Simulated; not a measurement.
# Calculated S-33 NMR of the central transition for Ga4SnS7

Cell: a measured structure from the Crystallography Open Database (COD), ions relaxed with PBE at fixed cell.

Space group Pc (No. 7); a = 7.2690, b = 6.3610, c = 12.4080 Å, β = 106.56°.

```csv
site,Wyckoff,site symmetry,x,y,z
Ga1,2a,1,0.3763,0.4237,0.3309
Ga3,2a,1,0.6327,0.9251,0.3246
Ga5,2a,1,0.4995,0.7529,0.5655
Ga7,2a,1,0.1252,0.9383,0.3218
Sn,2a,1,0.9743,0.6200,0.5191
S11,2a,1,0.0835,0.2744,0.2579
S13,2a,1,0.7362,0.9407,0.5181
S15,2a,1,0.6118,0.2662,0.2617
S17,2a,1,0.3409,0.7561,0.2477
S19,2a,1,0.2166,0.9356,0.5160
S21,2a,1,0.8581,0.7318,0.2762
S23,2a,1,0.4967,0.4134,0.5175
```

One atom of each set is listed.

The numbers come from a DFT calculation (r2SCAN, plane waves and PAW, scalar-relativistic, 500 eV cutoff, Γ-centred 4×5×3 k-points, Fermi–Dirac smearing 0.02 eV).

S-33 has I = 3/2 and Q = -69.40 mb (Pyykkö 2018); at 21.1 T its Larmor frequency is ν₀ = 69.0 MHz. Only the quadrupole interaction is simulated: positions count from each site's isotropic chemical shift, and shift anisotropy, dipolar and J coupling are left out.

Question: What does the S-33 spectrum (static powder) show for each site?

Answer: 

```tsv
site	first shell	C_Q (MHz)	η	P_Q (MHz)	δ_QIS (ppm)	breadth (kHz)
S11	2 Ga at 2.27 Å, angle 104°; also 1 Sn at 2.92 Å	19.4	0.45	20.0	-2107	996
S13	2 Ga at 2.30 Å, 1 Sn at 2.67 Å	8.91	0.62	9.47	-470	234
S15	3 Ga at 2.30–2.35 Å	14.6	0.12	14.7	-1129	445
S17	3 Ga at 2.33–2.34 Å	13.6	0.09	13.6	-969	374
S19	2 Ga at 2.29–2.31 Å, 1 Sn at 2.68 Å	10.0	0.79	11.0	-635	325
S21	2 Ga at 2.26–2.28 Å, angle 105°; also 1 Sn at 2.98 Å	-13.3	0.92	15.0	-1184	612
S23	2 Ga at 2.23–2.24 Å, angle 103°	20.2	0.60	21.4	-2399	1189
```

δ_QIS = −(ν_Q²/30ν₀²)[I(I+1) − 3/4](1 + η²/3) × 10⁶ ppm with ν_Q = 3|C_Q|/[2I(2I−1)]; it falls as 1/B₀² in ppm, and the breadth as 1/B₀ in kHz.

At S11 and S23 V_zz stands upright on the plane of its two bonds (within 12°) in each case. At S15 and S17 V_zz stands upright on the plane through its three neighbours (within 6°) in each case.

The largest force is 0.3 eV/Å, so the atoms aren't at the calculated equilibrium and relaxing them would move these values. Without spin–orbit coupling (the program notes it for Sn) the gradients can shift by some per cent, and by up to a factor of two, as the program warns.

The run behind this (24 atoms in its input) needed 6.1 min of wall time on 2 threads of Intel Xeon at 2.5 GHz (Skylake/Cascade Lake), with a peak memory of 2.9 GiB. The command was `dft run input.yaml --threads 2 --pin off --max-ram 5120MiB --backend cpu --events-out ev --progress --plain --runs-dir out`. The host was shared, so the time is rough. The program was a development build.
